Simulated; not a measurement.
An unnamed-code run. Input:

Unnamed-code input:
```yaml
crystal:
  lattice:
    - [1.6157362265, -5.9986895288, 0.0]
    - [1.6157362265, 5.9986895288, 0.0]
    - [0.0, 0.0, 4.0766852738]
  atoms:
    - { symbol: Zr, position: [0.6686618439, 0.3313381561, 0.25] }
    - { symbol: Mo, position: [0.9404227303, 0.0595772697, 0.25] }
    - { symbol: Zr, position: [0.3313381561, 0.6686618439, 0.75] }
    - { symbol: Mo, position: [0.0595772697, 0.9404227303, 0.75] }
kpoints:
  mp_grid: { grid: [13, 13, 10] }
basis: { xc_grid: 2 }
hamiltonian:
  xc: pbe
  pseudopotentials: { paw: { folder: ./paw }, kind: paw }
scf:
  occupations: { method: gaussian, width: 0.1 }
relax:
  f_tol: 0.01
  max_steps: 60
  cell: { stress_tol: 0.015 }
output: { eigenvalues: true }
```

Output (shortened):

```
Relaxation: its limit of steps is 60 (relax.max_steps)
Pseudopotentials: kind: paw
Pseudopotential: Zr, paw, valence charge 12
Pseudopotential: Mo, paw, valence charge 14
Functional definition: PBE
Crystal: 4 atoms, lattice volume = 79.025 Å³
Basis set: ecut = 420 eV, 1553 PW (Γ), exchange–correlation on 90×90×60 points (8 copies of the dense FFT grid, shifted against one another)
Bands: 32, of which v1, the nominal top of the filled ones, is band 26 counted from 1 (25 counted from 0)
Symmetry: 8 space group operations
Space group: Cmcm (ITA 63), of the structure as read, at distance tolerance 4.3e-5 Å
k-points: 294 of 1690
Initial density: superposition of atomic densities (chi_scale 0.1, normalization cell, long waves kept (reshape's long-wave potential 0.03 eV rms))
Initial wavefunctions: pseudopotential atomic-orbital guess
Eigensolver: davidson
Functional: x = pbe(κ = 0.804, μ = 0.2195149727645171), c = pbe(β = 0.06672455060314922)
all-band conjugate gradients solve this SCF's bands
SCF 1 converged in 8 iterations: F = -18278.947960 eV  dr2 = 8.70e-8
relax step   1: F+E_penalty+E_count = -18278.94795979 eV  Δ(F+E_penalty+E_count) = +0.000e0 eV  max|allowed force component| = 1.059e-2 eV/Å  Δτ_max = 0.0000 Å  P = -0.078 GPa  Ω = 79.025 Å³  (8 SCF iters, dr2 threshold 1.00e-7 eV, accepted)
density extrapolation: transplant  |δρ|_rms = 4.825e-2 e/Å³  SAD shift = 5.672e-3 e/Å³
Crystal: 4 atoms, lattice volume = 78.905 Å³
Initial density: handed on by an earlier stage of this run
Initial wavefunctions: those handed on with the density
SCF 2 converged in 6 iterations: F = -18278.947987 eV  dr2 = 1.51e-9
relax step   2: F+E_penalty+E_count = -18278.94798749 eV  Δ(F+E_penalty+E_count) = -2.770e-5 eV  max|allowed force component| = 2.180e-2 eV/Å  Δτ_max = 0.0041 Å  P = +0.086 GPa  Ω = 78.905 Å³  energy of the carried Pulay correction = +1.445e-5 eV  (6 SCF …
density extrapolation: transplant  |δρ|_rms = 4.827e-2 e/Å³  SAD shift = 3.670e-3 e/Å³
Crystal: 4 atoms, lattice volume = 78.979 Å³
Basis set: ecut = 420 eV, 1557 PW (Γ), exchange–correlation on 90×90×60 points (8 copies of the dense FFT grid, shifted against one another)
SCF 3 converged in 6 iterations: F = -18278.948078 eV  dr2 = 2.29e-10
relax step   3: F+E_penalty+E_count = -18278.94807764 eV  Δ(F+E_penalty+E_count) = -9.015e-5 eV  max|allowed force component| = 6.029e-4 eV/Å  Δτ_max = 0.0024 Å  P = +0.013 GPa  Ω = 78.979 Å³  energy of the carried Pulay correction = +5.515e-6 eV  (6 SCF …
density extrapolation: transplant  |δρ|_rms = 4.826e-2 e/Å³  SAD shift = 3.382e-4 e/Å³
Crystal: 4 atoms, lattice volume = 78.987 Å³
SCF 4 converged in 6 iterations: F = -18278.948080 eV  dr2 = 2.91e-13
relax step   4: F+E_penalty+E_count = -18278.94808029 eV  Δ(F+E_penalty+E_count) = -2.650e-6 eV  max|allowed force component| = 8.437e-4 eV/Å  Δτ_max = 0.0001 Å  P = -0.004 GPa  Ω = 78.987 Å³  energy of the carried Pulay correction = +4.587e-6 eV  (6 SCF …
Crystal: 4 atoms, lattice volume = 78.987 Å³
Initial wavefunctions: pseudopotential atomic-orbital guess (no wavefunctions were taken with the density)
SCF 5 converged in 8 iterations: F = -18278.948074 eV  dr2 = 3.70e-17
relax step   5: F+E_penalty+E_count = -18278.94807393 eV  Δ(F+E_penalty+E_count) = +6.366e-6 eV  max|allowed force component| = 8.348e-4 eV/Å  Δτ_max = 0.0000 Å  P = -0.004 GPa  Ω = 78.987 Å³  stress off target by 1.22e-2 GPa  SCF on the basis re-selected at …
SCF converged after 8 iterations
Stability not checked: this state was not tested for a lower state beside it, because too few of the mixer's solves of this state at the end of the SCF gave a …
Free energy (F): -18278.948074 eV
Harris-Foulkes:  -18278.948074 eV  (|F-HF|=0.00e0)
Internal energy: -18278.926894 eV  (E = F + TS)
E sigma→0 (E₀):  -18278.937484 eV
Entropy (-TS):   -0.021180 eV (-5.295 meV/atom)
Fermi energy:    16.311090 eV
--- Per-component energies (eV) ---
  E_band       = -365.510694
  E_kinetic    = 1477.913765
  E_local      = -3193.676399  (includes V_loc(G=0)·N_el)
  E_nonlocal   = 450.229460
  E_hartree    = 1107.184647
  E_xc         = -661.127936
  E_vxc        = -804.069833  (∫ρ·V_xc dr)
  E_paw        = -12352.856417  (= ΣΔE_a)
  E_vpaw       = -510.277027  (= ΣTr[D̂ρ^β])
  E_aug_tail   = 0.000046  (compensation charges beyond the density's cutoff)
  E_ewald      = -5106.594060
  E_smearing   = -0.021180  (= −TS)
  E_closure    = 0.000000  (closes the sum)
  Σ components = -18278.948074   (vs F -18278.948074, Δ=0.00e0)
--- Forces (eV/Å), atoms counted from 1 ---
  atom   1  Zr     0.00000000    -0.00018316     0.00000000
  atom   2  Mo     0.00000000    -0.00083479     0.00000000
  atom   3  Zr     0.00000000     0.00018316     0.00000000
  atom   4  Mo     0.00000000     0.00083479     0.00000000
  max |Σ_I F_I| component: 6.94e-18 eV/Å
--- Stress (GPa, compression-positive) ---
       -0.012191       0.000000       0.000000
        0.000000       0.008170       0.000000
        0.000000       0.000000      -0.006802
  P = ⅓ Tr σ = -0.0036 GPa (-0.036 kbar)
  The stress holds the Pulay correction. Without it, at fixed plane waves, as pw.x and ABINIT print it: P = -0.0229 GPa
  The stress includes an estimate of the error left by incomplete SCF convergence (largest component 0.0000 GPa).
--- Band table (eV; the first three rows and the last of 294) ---
  k-point 0: bands = ["-44.3754", "-44.0673", "-32.2744", "-32.1960", "-19.0527", "-18.5637", "-18.3680", "-18.1227", "-18.0729", "-17.7769", "-10.4584", "-10.4183", "-10.1792", "-10.1271", "-10.1167", "-9.9631", "10.3003", "12.3585", "12.9707", "13.7321", …
  k-point 1: bands = ["-44.3679", "-44.0750", "-32.2724", "-32.1979", "-19.0496", "-18.5887", "-18.3618", "-18.1285", "-18.0565", "-17.7704", "-10.4577", "-10.4287", "-10.1715", "-10.1324", "-10.1134", "-9.9673", "10.4334", "12.3813", "13.0155", "13.4843", …
  k-point 2: bands = ["-44.3463", "-44.0971", "-32.2668", "-32.2034", "-19.0382", "-18.6547", "-18.3439", "-18.1454", "-18.0113", "-17.7589", "-10.4585", "-10.4525", "-10.1551", "-10.1430", "-10.1038", "-9.9794", "10.8176", "12.3981", "13.1046", "13.2969", …
  k-point 293: bands = ["-44.2223", "-44.2223", "-32.2351", "-32.2351", "-18.9057", "-18.9057", "-18.2434", "-18.2434", "-17.8208", "-17.8208", "-10.5090", "-10.5090", "-10.1265", "-10.1265", "-10.0444", "-10.0444", "12.9695", "12.9695", "13.0751", "13.0751", …
  band table: 32 of 32 bands, residual norms ≤ 1.0e-3 eV
--- Relaxed structure (4 steps of the walk, 4 accepted, 1 SCFs on fresh bases) ---
  F+E_penalty+E_count = -18278.94807393 eV   max|allowed force component| = 8.348e-4 eV/Å   (the final SCF, on the basis selected at the relaxed cell)
to start a new deck from the relaxed geometry:
  cell:  # Å, volume = 78.9868 Å³
    - [1.6161769487843631, -6.004211264730581, 0.0]
    - [1.6161769487843631, 6.004211264730581, 0.0]
    - [0.0, 0.0, 4.069861360042076]
  atoms:
    - { symbol: Zr, position: [0.668810784513838, 0.3311892154861622, 0.25000000000000006] }
    - { symbol: Mo, position: [0.9404279851138682, 0.0595720148861319, 0.25000000000000006] }
    - { symbol: Zr, position: [0.3311892154861622, 0.668810784513838, 0.7500000000000002] }
    - { symbol: Mo, position: [0.0595720148861319, 0.9404279851138682, 0.7500000000000002] }
```

Cost: very roughly 2.9 core-minutes on shared cores.

The start of the workflow was typed in or built on a structure type; neither database checked (COD, Materials Project) lists it. Its standing as an ambient phase is unchecked. Symmetry was held in the PBE relaxation; whether a distortion lowers the energy is not shown. No spin polarisation was allowed. Its formation energy is positive at this level, so the cell may be metastable or incomplete. Scalar-relativistic: spin–orbit coupling is off unless named, which matters more the heavier the elements.

Potentials: the earlier of the program's two PAW sets.

The unnamed code is a plane-wave DFT program.
